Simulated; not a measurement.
Be12W:
```cif
data_Be12W
_chemical_formula_sum 'Be12 W1'
_space_group_name_H-M_alt 'P 1'
_space_group_IT_number 1
_cell_length_a 5.50301
_cell_length_b 5.50301
_cell_length_c 5.50301
_cell_angle_alpha 98.353
_cell_angle_beta 98.353
_cell_angle_gamma 135.189
loop_
_space_group_symop_operation_xyz
  'x, y, z'
loop_
_atom_site_label
_atom_site_type_symbol
_atom_site_fract_x
_atom_site_fract_y
_atom_site_fract_z
_atom_site_occupancy
Be1 Be 0.35069 0.00000 0.35069 1
Be2 Be 0.64931 0.00000 0.64931 1
Be3 Be 0.50000 0.50000 0.50000 1
Be4 Be 0.00000 0.50000 0.00000 1
Be5 Be 0.00000 0.64931 0.64931 1
Be6 Be 0.00000 0.35069 0.35069 1
Be7 Be 0.28966 0.50000 0.78966 1
Be8 Be 0.71034 0.50000 0.21034 1
Be9 Be 0.50000 0.00000 0.00000 1
Be10 Be 0.00000 0.00000 0.50000 1
Be11 Be 0.50000 0.28966 0.78966 1
Be12 Be 0.50000 0.71034 0.21034 1
W1 W 0.00000 0.00000 0.00000 1
```

Relaxed with r²SCAN.

Question: Tabulate the valence density and the electron localisation function along the shortest Be–Be contact (2.10 Å), the unnamed program at the r²SCAN level (PAW).

Answer: 

```tsv
distance from Be (Å)	density (e/Å³)	ELF
0.21	0.11	0.00
0.31	0.16	0.01
0.42	0.22	0.05
0.52	0.27	0.16
0.63	0.30	0.33
0.73	0.32	0.49
0.84	0.32	0.59
0.94	0.33	0.64
1.05	0.33	0.65
1.15	0.33	0.64
1.26	0.32	0.59
1.36	0.32	0.49
1.47	0.30	0.33
1.57	0.27	0.16
1.68	0.22	0.05
1.78	0.16	0.01
1.89	0.11	0.00
```

The density is the valence pseudo-density with augmentation charge, so density and ELF within about 1 Å of a nucleus are not all-electron values.

Space group I4/mmm. The workflow started from a Materials Project entry (that database holds measured and hypothetical structures alike); the Crystallography Open Database copy checked does not list it. Whether it is the stable phase at ambient conditions was not checked. The cell was relaxed with r²SCAN under the symmetry of its start; its stability against distortions is not shown here. No spin polarisation was allowed. Scalar-relativistic: spin–orbit coupling is off unless named, which matters more the heavier the elements.

Potentials: the later of the program's two PAW sets.
